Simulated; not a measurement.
The relaxed structure here is a generated cell of Se: the first start was made by placing the elements on the sites of a structure type, and the end was not matched to a known phase here, so it may be hypothetical. Known forms of Se include space group No. 152.

The end point of a relaxation of Se. Level of theory: r2SCAN (plane waves to 500 eV, PAW, scalar-relativistic).

```xyz
2
Lattice="3.6628 0.0000 0.0000 -1.8314 3.1721 0.0000 0.0000 0.0000 3.7994" Properties=species:S:1:pos:R:3 pbc="T T T"
Se     0.0000     2.1147     0.9498
Se     1.8314     1.0574     2.8495
```

Q: Determine the symmetry and give the standard cell with its independent sites.

A: Space group P6₃/mmc (No. 194); a = b = 3.663 Å, c = 3.799 Å, α = β = 90.00°, γ = 120.00°

```
atom  site  symmetry       x       y       z
----  ----  --------  ------  ------  ------
Se      2c      -6m2  0.3333  0.6667  0.2500
```

Q: Give the shortest distances between elements (the closest pairs, up to four, under 3.6 Å).

A: Se–Se 2.84 Å.

| Quantity | Result |
|---|---|
| Volume per atom | 22.07 Å³ |
| Band gap | zero (metallic) |
| Density of states at the Fermi level | about 0.57 states/eV/atom (0.05 eV Fermi–Dirac broadening, 15×15×12 k-mesh) |

No spin polarisation in the result.

The run could not lower the symmetry of its start; a shaken copy of this end point relaxes with r2SCAN to P-1 (No. 2), 0.27 eV/atom lower.
